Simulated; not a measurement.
With r²SCAN (plane waves, PAW), S in the monoclinic phase (P2/c; Pearson symbol mP32) relaxes to a = 8.390 Å, b = 13.425 Å, c = 9.540 Å, β = 122.3°. S on 4g has 2 nearest neighbours from 2.06 Å (bent); S on 4g has 2 nearest neighbours from 2.05 Å (bent); S on 4g has 2 nearest neighbours from 2.05 Å (bent); S on 4g has 2 nearest neighbours from 2.05 Å (bent).

It is gapped at this level: 2.60 eV (smallest direct gap 2.62 eV).

The first step of the workflow began from a Materials Project structure, measured or hypothetical; the Crystallography Open Database files this formula in space group No. 13, but the cells were not matched. It is not the phase usual at ambient conditions (space group No. 70). Symmetry was held in the r²SCAN relaxation; its stability against distortions is not shown here. A crystal of weakly bound molecules computed without a dispersion correction: the cell and the soft elastic constants depend strongly on that.

Potentials: the later of the program's two PAW sets.
